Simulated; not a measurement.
An input:

Input:
```yaml
crystal:
  lattice:
    - [0.0, 2.0352690699, 2.0352690699]
    - [2.0352690699, 0.0, 2.0352690699]
    - [2.0352690699, 2.0352690699, 0.0]
  atoms:
    - { symbol: Al, position: [0.0, 0.0, 0.0] }
    - { symbol: N, position: [0.5, 0.5, 0.5] }
kpoints:
  mp_grid: { grid: [12, 12, 12] }
  band_path:
    path:
      - [[0.0, 0.0, 0.0], [0.5, 0.0, 0.5], [0.625, 0.25, 0.625]]  # Γ-X-U
      - [[0.375, 0.375, 0.75], [0.0, 0.0, 0.0], [0.5, 0.5, 0.5], [0.5, 0.25, 0.75], [0.5, 0.0, 0.5]]  # K-Γ-L-W-X
      - [VBM, CBM]
    npoints: 18
basis: { xc_grid: 2 }
hamiltonian:
  xc: pbe
  pseudopotentials: { kind: paw }
scf:
  n_extra_bands: 8
  convergence: { dr2_threshold: 0.0000000001 }
  occupations: { method: fixed }
checkpoint: { write: static.run }
output:
  forces: true
  stress: true
  eigenvalues: true
  cutoff_correction: 700 eV
  dos:
    e_range: [-15.0, 12.0]
    de: 0.05
    nscf_kmesh: { grid: [18, 18, 18] }
    projected: { site_lists: { cell: [Al, N] } }
```

### Question
How many symmetry operations and irreducible k-points will the run report?

### Answer
48 operations, 72 of 1728 k-points.

### Question
With a cutoff of 420 eV, how many plane waves at Γ?

### Answer
331.

It took about 4 core-seconds (a rough figure) on shared server cores.

Space group Fm-3m (rock salt). This is a known high-pressure phase of the composition, computed here at zero pressure and temperature. The cell was relaxed with PBE; phonons on a q-mesh show no instability.

Potentials: the later of the program's two PAW sets.

The program is a plane-wave DFT code.
